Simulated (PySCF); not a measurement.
A molecule has these computed properties:

```
Item                                                                                                Value
---------------------------------------------------------------------------------------------  ----------
dipole moment (ωB97X/def2-TZVP, PySCF; gas phase, geometry PBE0-D3(BJ)/def2-SVP)                   1.13 D
highest occupied level (ωB97X/def2-TZVP, PySCF; gas phase, geometry PBE0-D3(BJ)/def2-SVP)       -12.41 eV
highest occupied level (PBE/def2-TZVP, PySCF; gas phase, geometry PBE0-D3(BJ)/def2-SVP)          -8.45 eV
mean static polarisability (PBE/def2-TZVP, PySCF; gas phase, geometry PBE0-D3(BJ)/def2-SVP)    74.2 bohr³
mean static polarisability (ωB97X/def2-TZVP, PySCF; gas phase, geometry PBE0-D3(BJ)/def2-SVP)  69.8 bohr³
orbital gap (ωB97X/def2-TZVP, PySCF; gas phase, geometry PBE0-D3(BJ)/def2-SVP)                   10.95 eV
orbital gap (PBE/def2-TZVP, PySCF; gas phase, geometry PBE0-D3(BJ)/def2-SVP)                      4.05 eV
dipole moment (PBE/def2-TZVP, PySCF; gas phase, geometry PBE0-D3(BJ)/def2-SVP)                     1.06 D
```

### Question
Identify it.
(A) C3H6BFO (SMILES C=CCB(O)F)
(B) Cl3FSn (SMILES [F][Sn]([Cl])([Cl])[Cl])
(C) ClI3Sn (SMILES [Cl][Sn]([I])([I])[I])
(D) C3H8AlCl (SMILES C[CH2][Al]([CH3])[Cl])

### Answer
B, Cl3FSn (SMILES [F][Sn]([Cl])([Cl])[Cl]). The others differ: C3H6BFO (SMILES C=CCB(O)F) has orbital gap 5.31 eV (PBE/def2-TZVP, PySCF; gas phase, geometry ωB97X-D3(BJ)/def2-SVP) and highest occupied level -6.58 eV (PBE/def2-TZVP, PySCF; gas phase, geometry ωB97X-D3(BJ)/def2-SVP); ClI3Sn (SMILES [Cl][Sn]([I])([I])[I]) has mean static polarisability 163 bohr³ (PBE/def2-TZVP, PySCF; gas phase, geometry B3LYP-D3(BJ)/def2-SVP) and orbital gap 2.32 eV (PBE/def2-TZVP, PySCF; gas phase, geometry B3LYP-D3(BJ)/def2-SVP); C3H8AlCl (SMILES C[CH2][Al]([CH3])[Cl]) has highest occupied level -6.32 eV (PBE/def2-TZVP, PySCF; gas phase, geometry B3LYP-D3(BJ)/def2-SVP) and orbital gap 4.88 eV (PBE/def2-TZVP, PySCF; gas phase, geometry B3LYP-D3(BJ)/def2-SVP).
